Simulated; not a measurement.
ZrRu:
```
CELL_PARAMETERS angstrom
      0.00000     2.67811     2.67811
      2.67811     0.00000     2.67811
      2.67811     2.67811     0.00000
ATOMIC_POSITIONS crystal
  Ru 0.00000 0.00000 0.00000
  Zr 0.50000 0.50000 0.50000
```

This is the PBE-relaxed structure.

Problem. All from PBE in a plane-wave PAW code, unless another level is named. Give the density of states at the Fermi level.

Solution. 0.11 states/eV per atom (mean over ±0.08 eV).

Problem. Give the formation energy from the elements (no fitted shifts).

Solution. 0.046 eV/atom.

Space group Fm-3m (rock salt). The start of the workflow was typed in or built on a structure type; neither database checked (COD, Materials Project) lists it. COD files the formula under space group No. 221, so this cell is another polymorph or a model. Its positive formation energy puts it above the elements, so at this level it is not the stable phase. The cell was relaxed with PBE under the symmetry of its start; its stability against distortions is not shown here. The run is not spin-polarised. The references are hcp Ru and hcp Zr, computed at the same level. Spin–orbit coupling is left out.

Potentials: the earlier of the program's two PAW sets.
